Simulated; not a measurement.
Relaxed-ion elastic tensor of ZrRu (rock salt, Fm-3m) in GPa (Voigt order), plane-wave PAW PBEsol; density 8.64 g/cm³, 18.47 Å³ per atom.

```
  278   91.2   91.2    0.0    0.0    0.0
 91.2    278   91.2    0.0    0.0    0.0
 91.2   91.2    278    0.0    0.0    0.0
  0.0    0.0    0.0  -22.2    0.0    0.0
  0.0    0.0    0.0    0.0  -22.2    0.0
  0.0    0.0    0.0    0.0    0.0  -22.2
```

Is the crystal mechanically stable?

No: the smallest eigenvalue of C is -22.2 GPa.

The start of the workflow was typed in or built on a structure type; neither database checked (COD, Materials Project) lists it. COD files the formula under space group No. 221, so this cell is another polymorph or a model. Whether it is the stable phase at ambient conditions was not checked. The PBEsol relaxation kept the symmetry of its start. At this level the phase is mechanically unstable. No spin polarisation was allowed. As this level gives no gap, shear constants depend on the k-mesh and smearing (Fermi–Dirac, 0.1 eV here).

Potentials: the earlier of the program's two PAW sets. The files were generated under PBE; for other functionals the program regenerates the frozen cores, and for LDA and PBEsol the local potential too.
